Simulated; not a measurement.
# What DFT gives for AgC

```
C Ag
1.0
     2.72343    0.00000    0.00000
    -1.36171    2.35856    0.00000
    -1.36171    0.78619    8.20229
C Ag
2 2
Direct
  0.37457 0.62543 0.12371
  0.62543 0.37457 0.87629
  0.87820 0.12180 0.63460
  0.12180 0.87820 0.36540
```

Method: r2SCAN, no spin polarisation; PAW, plane waves to 500 eV, 10×10×10 Γ-centred mesh, fermi-dirac occupations (width 0.1 eV), atoms fixed.

What do density and ELF say about some of the short contacts?

C–Ag at 2.53 Å: least valence density 0.29 e/Å³ and ELF 0.20 there. C–C at 2.57 Å: least valence density 0.19 e/Å³ and ELF 0.25 there. Ag–Ag at 2.71 Å: least valence density 0.30 e/Å³ and ELF 0.17 there. Both are smooth PAW fields, read partly inside the augmentation spheres.

Metal or insulator?

It is a metal, with about 1.8 states/eV a cell as the mean within 0.25 eV of the Fermi level, mostly C p (67 %).

What is the formation energy?

2.78 eV an atom against the elements' usual phases (free molecules for gases, crystals otherwise, with no correction for O₂ or N₂), so at this geometry it isn't bound against them. Relaxing would lower it.

Which atom feels the largest force, and which way?

The largest is on Ag3 (and as large on other atoms): 1.79 eV/Å, components (0.00, 0.00, 1.79). It makes 38° with the line to a nearest neighbour, C2 at 2.53 Å, pointing towards it.

Origin: a known structure type with other elements, at an estimated volume, so it need not be a known compound. Caveats: atoms or cell far from equilibrium.

Timing: the run behind this (4 atoms in its input) took 26 s on one thread of Intel Xeon 6975P-C (Granite Rapids), with a peak memory of 0.59 GiB. Command: `dft run input.yaml --threads 1 --pin off --max-ram 2560MiB --backend cpu --events-out ev --progress --plain --runs-dir out`. The host was shared with other jobs. The program was a development build.
